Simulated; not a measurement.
AlGaN₂ in space group P-4m2 (No. 115; Al on 1c, Ga on 1a, N on 2g) at seven volumes, DFT-r²SCAN with PAW potentials, shape and atoms relaxed at each. One row is withheld.

```csv
V (Å³/atom),P (GPa),gap on the k-mesh (eV)
9.910,23.25,4.07
10.237,14.29,3.85
10.564,6.61,3.61
10.890,0.01,3.37
11.217,-5.66,3.14
11.544,?,?
11.871,-14.71,2.71
```

Problem. Fit the shown pressures and predict the withheld one.

Solution. P = (3/2)B₀(x^(7/2) − x^(5/2))[1 + (3/4)(B′ − 4)(x − 1)] with x = (V₀/V)^(2/3). Least squares on the six rows gives V₀ = 10.891 Å³/atom, B₀ = 203 GPa, B′ = 4.06. At V = 11.544, x = 0.9619 and P = -10.50 GPa. The run itself gave -10.53 GPa.

Problem. Do the same for the gap.

Solution. A parabola in y = ln(V/V₀) gives E_g = 3.37 + (-7.6)y + (-2)y² eV; at y = 0.0582 that is 2.92 eV. The run gave 2.92 eV.

The workflow started from a Materials Project entry (that database holds measured and hypothetical structures alike); the Crystallography Open Database copy checked does not list it. With Al and Ga taken as one species the cell has the higher symmetry F-43m, so it may be an ordered model of a mixed-site phase. Its standing as an ambient phase is unchecked. The r²SCAN relaxation kept the symmetry of its start; of distortions, only those at the zone centre were tested. Scalar-relativistic: spin–orbit coupling is off unless named, which matters more the heavier the elements.

Potentials: the later of the program's two PAW sets.
